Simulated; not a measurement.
A geometry of Al2Au away from equilibrium: the start of the relaxation of a relaxed Al2Au cell with one Au and one Al atom exchanged in a cell of 6 atoms. Computed with PBE (plane waves to 420 eV, PAW, scalar-relativistic). Γ-centred k-mesh 9×9×9 on the run's cell (coarser than for final values), Fermi–Dirac smearing 0.05 eV.

```xyz
6
Lattice="0.0000 6.0604 6.0604 3.0302 0.0000 3.0302 3.0302 3.0302 0.0000" Properties=species:S:1:pos:R:3 pbc="T T T"
Al     1.5151     1.5151     1.5151
Al     1.5151     4.5453     4.5453
Al     4.5453     4.5453     4.5453
Au     4.5453     7.5755     7.5755
Al     0.0000     0.0000     0.0000
Au     0.0000     3.0302     3.0302
```

Task: Give the Cartesian forces on all atoms (eV/Å).

Result: 
```
atom     Fx     Fy     Fz
----  -----  -----  -----
Al1   -0.21   0.21   0.21
Al2    0.15  -0.15  -0.15
Al3   -0.08   0.08   0.08
Au4   -0.86   0.86   0.86
Al5    0.06  -0.06  -0.06
Au6    0.95  -0.95  -0.95
```

Task: What is the pressure?

Result: +2.8 GPa, compression positive.

Task: How much energy per atom can still be gained by relaxing?

Result: 0.03 eV/atom; the path ends in R3m (No. 160).

No spin polarisation in the result.

The run could not lose the symmetry of its start.

The runs began from a structure in Materials Project; this end point is another cell, not compared with measured phases.
